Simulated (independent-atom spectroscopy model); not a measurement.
k-ratios are calculated against notional pure-element standards by Monte Carlo with 8000 tracks; absorption is included, secondary fluorescence is not, and H to Be give no line.

**Question.** At 10 keV and take-off angle 40° a compound of density 17.716 g/cm³ gives the k-ratios Th Mα 0.328, Os Mα 0.606. It holds only these elements. What is its simplest formula?

**Answer.** The composition follows by iterating the matrix correction: ThOs₂, with mass fractions Th 37.9 %, Os 62.1 %. The matrix corrections, mass fraction over k-ratio, are Th 1.15, Os 1.03; the escaping fractions of the generated X-rays are Th 0.83, Os 0.82.

Run: 0.28 s of CPU time on 1 thread of Intel(R) Xeon(R) Processor @ 2.60GHz (shared host), peak memory 0.87 GiB. The time includes the standards where they had not yet been cached.
